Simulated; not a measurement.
**Energy ranking of SiPbI₂ structures**

Theory: DFT PBE, scalar-relativistic, plane waves, PAW. All cells share a 420 eV cutoff and Γ-centred k meshes spaced at most about 0.3 Å⁻¹ (about 0.25 or finer for metals, 2π included). No spin polarisation.

The zero of energy is the elements' standard structures at the same level; no fitted shifts are applied.

These are static total energies at zero pressure. Larger cells and other orderings weren't all tried, so the list isn't exhaustive. Spin–orbit coupling, which can matter for I and Pb, is left out. The reference form of I is held partly by dispersion forces, which this level lacks.

Invented guesses were relaxed alike, and ends that match in structure were merged. ΔE counts from the first row. Coordination counts I or Si atoms around Pb (for each partner element, those within 1.25 times its shortest distance or 1.15 times the sum of covalent radii, where it is the nearest in units of that sum or under 1.3; the shortest distance is added where it exceeds 1.18 times the sum of covalent radii). The ends were matched against large subsets of the Crystallography Open Database and the Materials Project, so a missing match doesn't prove that a structure is unreported.

```csv
#,reached from,type and space group,atoms,Å³/atom,coordination,ΔE (meV/atom),gap on mesh (eV),in databases
1,KLuS2 type (R-3m),R-3m (No. 166),4,32.4,Pb 6 from 3.7 Å,0,0.00,no match
2,random cell,P6/mmm (No. 191),4,34.4,Pb 2,203,0.00,no match
3,CaCuO2 type (P4/mmm),P4/mmm (No. 123),4,35.7,Pb 4,263,0.00,no match
```

The lowest: Space group R-3m (No. 166), trigonal, a = 3.947 Å, c = 28.842 Å. Si is surrounded by 6 I at 2.98 Å; around Pb lie 6 I at 3.67 Å and 6 Pb at 3.95 Å; around I lie 3 Si at 2.98 Å and 3 Pb at 3.67 Å. Its energy over the elements is +0.21 eV/atom. The separate elements lie lower, so it is unstable against them. An observed structure of this formula, if there is one, may be missing.

```cif
data_structure
_symmetry_space_group_name_H-M 'P 1'
_symmetry_Int_Tables_number 1
_cell_length_a 9.8803
_cell_length_b 9.8803
_cell_length_c 9.8803
_cell_angle_alpha 23.046
_cell_angle_beta 23.046
_cell_angle_gamma 23.046
_cell_volume 129.74
loop_
_atom_site_label
_atom_site_type_symbol
_atom_site_fract_x
_atom_site_fract_y
_atom_site_fract_z
_atom_site_occupancy
Si1 Si 0.00000 0.00000 0.00000 1
Pb1 Pb 0.50000 0.50000 0.50000 1
I1 I 0.73345 0.73345 0.73345 1
I2 I 0.26655 0.26655 0.26655 1
```

The second: Space group P6/mmm (No. 191), hexagonal, a = 3.642 Å, c = 11.970 Å. Si has 2 I at 2.80 Å; Pb has 2 I at 3.19 Å and 6 Pb at 3.64 Å; I is surrounded by 1 Si at 2.80 Å, 1 Pb at 3.19 Å and 6 I at 3.64 Å. Counting I or Si atoms around Pb, the first has Pb 6 from 3.7 Å and the second has Pb 2. Cells relaxed within their symmetry can be saddle points.

```yaml
crystal:
  lattice:
    - [3.64230, 0.00000, 0.00000]
    - [-1.82115, 3.15432, 0.00000]
    - [0.00000, 0.00000, 11.97025]
  atoms:
    - { symbol: Si, position: [0.00000, 0.00000, 0.50000] }
    - { symbol: Pb, position: [0.00000, 0.00000, 0.00000] }
    - { symbol: I, position: [0.00000, 0.00000, 0.26626] }
    - { symbol: I, position: [0.00000, 0.00000, 0.73374] }
```

Some types were kept out of the candidates beforehand, so the set may lack a known form.
